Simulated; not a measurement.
A starting guess for In₂Au:

```
CELL_PARAMETERS angstrom
      0.00000     3.25100     3.25100
      3.25100     0.00000     3.25100
      3.25100     3.25100     0.00000
ATOMIC_POSITIONS crystal
  Au 0.00000 0.00000 0.00000
  In 0.25000 0.25000 0.25000
  In 0.75000 0.75000 0.75000
```

What pressure does r²SCAN (plane waves, PAW) find here?

2.5 GPa.

Cell and atoms are relaxed under the start's symmetry. What changes?

The volume grows by 3.4 % and the energy changes by -6 meV/atom; space group Fm-3m. Structure at the end of this first relaxation, on a coarse k-mesh:
```
CELL_PARAMETERS angstrom
      0.00000     3.28735     3.28735
      3.28735     0.00000     3.28735
      3.28735     3.28735     0.00000
ATOMIC_POSITIONS crystal
  Au 0.00000 0.00000 0.00000
  In 0.25000 0.25000 0.25000
  In 0.75000 0.75000 0.75000
```

The workflow started from an entry of the Crystallography Open Database (COD). Its standing as an ambient phase is unchecked. The cell was relaxed with r²SCAN under the symmetry of its start; whether a distortion lowers the energy is not shown. Spin–orbit coupling is left out wherever it is not named.

Potentials: the later of the program's two PAW sets.
